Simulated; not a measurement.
Here is the system:

MoS2 (space group P-6m2)

```xyz
9
Lattice="3.1215 0.0000 0.0000 -1.5608 2.7033 0.0000 0.0000 0.0000 27.6477" Properties=species:S:1:pos:R:3 pbc="T T T"
Mo     0.0000     1.8022     0.0000
Mo     1.5608     0.9011    21.6125
Mo     1.5608     0.9011     6.0352
S      1.5608     0.9011     1.5544
S      1.5608     0.9011    26.0932
S      0.0000     1.8022    23.1673
S      0.0000     1.8022     4.4803
S      0.0000     1.8022     7.5871
S      0.0000     1.8022    20.0606
```

The atoms are displaced by Q × the pattern below (from a DFPT mode at Γ, largest move 1; Q in Å), at fixed cell.

```csv
atom,x,y,z
Mo2,0.000,0.000,0.011
Mo3,0.000,0.000,-0.011
S4,0.000,0.000,1.000
S5,0.000,0.000,-1.000
S6,0.000,0.000,-0.707
S7,0.000,0.000,0.707
S8,0.000,0.000,-0.679
S9,0.000,0.000,0.679
```

Atoms not listed stay in place.

Method: LDA (plane waves to 420 eV, PAW, scalar-relativistic). k mesh 12×12×2 (Γ-centred), Fermi-Dirac smearing 0.05 eV. Energies are smeared free energies. MoS2 is run without spin polarisation. MoS2 was relaxed with its symmetry unable to fall. This structure of MoS2 comes from the Materials Project and wasn't matched to a measured cell, so whether it has been observed is unchecked; the measured ambient cells at hand have space group No. 194. The zero of ΔE is the undisplaced structure.

The scan covers Q from -0.100 to 0.100 Å in 13 points.

Question: Is this a single well or a double well?

Answer: A single well with its minimum at or next to zero displacement.

Question: What is the energy change at Q = 0.100 Å?

Answer: 384 meV/cell.

Question: What harmonic wavenumber does the curvature at Q = 0 give?

Answer: 410 cm⁻¹.

(A displaced cell: forces are minus the slopes of the energy, force constants its curvatures, and phonons follow from these.)
